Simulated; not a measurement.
Formation energy of Pa3Tc

Computed with an electronic-structure code (plane waves, PAW, 600 eV cutoff): PBEsol, scalar-relativistic, collinear spin, Γ-centred 8×8×8 mesh, 0.05 eV Gaussian smearing. The datasets are the program's generated set soft_2.

The chain of runs began from a structure of the Materials Project database, expanded in volume; all values here are this work's own. Such entries can be computed or ordered models and not known phases.

Symmetry: Fm-3m, No. 225, cubic system. The conventional cell has a = 6.939 Å, b = 6.939 Å, c = 6.939 Å, α = 90.00°, β = 90.00°, γ = 90.00°. Pa (site symmetry -43m) is surrounded by 4 Pa at 3.00 Å and 4 Tc at 3.00 Å. Pa (site symmetry m-3m) has 8 Pa at 3.00 Å as nearest neighbours. Tc (site symmetry m-3m) is surrounded by 8 Pa at 3.00 Å. (Neighbours are counted to 15 % beyond the shortest distance.)

The elements were computed in their standard states with the same datasets, cutoff and functional (metals past bismuth relaxed, though not below 94.5 % of their measured volumes, the rest of the way estimated from pressure and bulk modulus). Total energies depend on the potentials used, so only differences within one code and one set of settings carry meaning.

Energy of the relaxed cell (4 atoms, smearing extrapolated to zero): -45737.869 eV. Elements, in eV/atom: Pa -13466.885, Tc -5337.688.

What is the formation energy?

[-45737.869 − (3 × -13466.885 + 1 × -5337.688)] / 4 = 0.12 eV/atom, or 11 kJ per mole of atoms.

The value is for 0 K, without zero-point energy. A positive value means that this structure is unstable even against the elements at this level.

These numbers lack spin–orbit coupling. The starting moments died out; a magnetic state reached from other starts isn't excluded.

The run behind this (4 atoms in its input, 2 SCF iterations) took 32 s on 4 threads (processor not recorded). The program was a development build.
